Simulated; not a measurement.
Relaxed candidate structures of Te:

A. I4₁/amd, origin choice 1 (No. 141), tI4, AFLOW prototype A_tI4_141_a (A5, as in Sn); a = b = 6.251 Å, c = 3.128 Å, α = β = γ = 90.00°; Te 4a (0.000, 0.000, 0.000)

B. Cmce (No. 64), oS8, AFLOW prototype A_oC8_64_f (A11, as in Ga); a = 4.964 Å, b = 8.890 Å, c = 6.289 Å, α = 90.00°, β = 90.00°, γ = 90.00°; Te 8f (0.000, 0.146, 0.080)

C. C2/m (No. 12), mS4; a = 7.6005 Å, b = 3.0890 Å, c = 5.7059 Å, α = γ = 90.00°, β = 107.87°; Te 4i (0.071, 0.000, 0.757)

D. P3₁21 (No. 152), hP3, AFLOW prototype A_hP3_152_a (A8, as in Se); a = 4.3164 Å, b = 4.3164 Å, c = 5.9555 Å, α = 90.00°, β = 90.00°, γ = 120.00°; Te 3a (0.716, 0.716, 0.000)

**Question.** Order them by energy per atom (lowest first) at the level PBEsol (plane waves to 420 eV, PAW, scalar-relativistic).

**Answer.** D (reference, the lowest among the structures calculated here), C (+0.12 eV/atom), A (+0.19 eV/atom), B (+0.27 eV/atom)

Probably no minimum, since a slightly shaken restart fell lower: I4₁/amd, tI4, AFLOW prototype A_tI4_141_a (A5, as in Sn) (by 0.17 eV/atom, to Pm-3m); Cmce, oS8, AFLOW prototype A_oC8_64_f (A11, as in Ga) (by 0.25 eV/atom, to a nearly simple cubic cell of symmetry C2/m, which is not C).  2 generated cells of layers, chains or molecules, poorly bound without dispersion, are left out. Each run could gain symmetry but not lose that of its start, so entries can be saddle points. From databases, or of a type measured for this composition: P3₁21, hP3, AFLOW prototype A_hP3_152_a (A8, as in Se); the others are generated cells (placed on structure types, drawn at random, substituted or restacked) that were not matched to a known phase here. Energies are at zero temperature and pressure, without zero-point motion. Each cell has its own k-point mesh; energy differences are given only to the digits this allows. No spin polarisation in the result. Spin-orbit coupling is missing; with elements this heavy it can move band edges by tenths of an eV or more.
